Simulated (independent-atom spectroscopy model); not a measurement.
Ca₇SnN₆: X-ray fluorescence

Material: Ca₇SnN₆, density 3.324 g/cm³ (from a DFT-relaxed cell). Calculated with the Sherman equation for a thick sample under monochromatic light: primary fluorescence only, ideal detector. Only a fixed set of main lines is modelled (Kα, Kβ; from Sc Lℓ, Lη, Lα, Lβ1-4,6,15, Lγ1-3; from Gd Mα and Mβ, which are rough), and Siegbahn partners within 80 eV are merged at their weighted mean. Lines under 1 keV or 0.3 % are left out.

Input settings:

```yaml
task: "xrf"
elements: ["Ca", "Sn", "N"]
counts: [7, 1, 6]
density: 3.324   # g/cm^3
photon_energy: 15.0   # keV
incidence_angle: 30   # deg
take_off_angle: 60   # deg
```

Conditions: 15 keV photons, incidence 30°, take-off 60° from the surface.

```
energy (keV)  assignment  relative intensity  depth (μm)
       3.045       Sn Lℓ                0.31         7.1
       3.443    Sn Lα1,2                10.9         9.3
       3.663      Sn Lβ1                 6.0          11
       3.690    Ca Kα1,2               100.0          11
       3.734    Sn Lβ3,4                 4.6          11
       3.905   Sn Lβ2,15                 1.7          12
       4.013    Ca Kβ1,3                 8.4         7.2
```

The depth is the 1/e sampling depth of each line in this geometry.

No peak is listed for N: its lines are not excited, lie outside the range or fall under the cut.
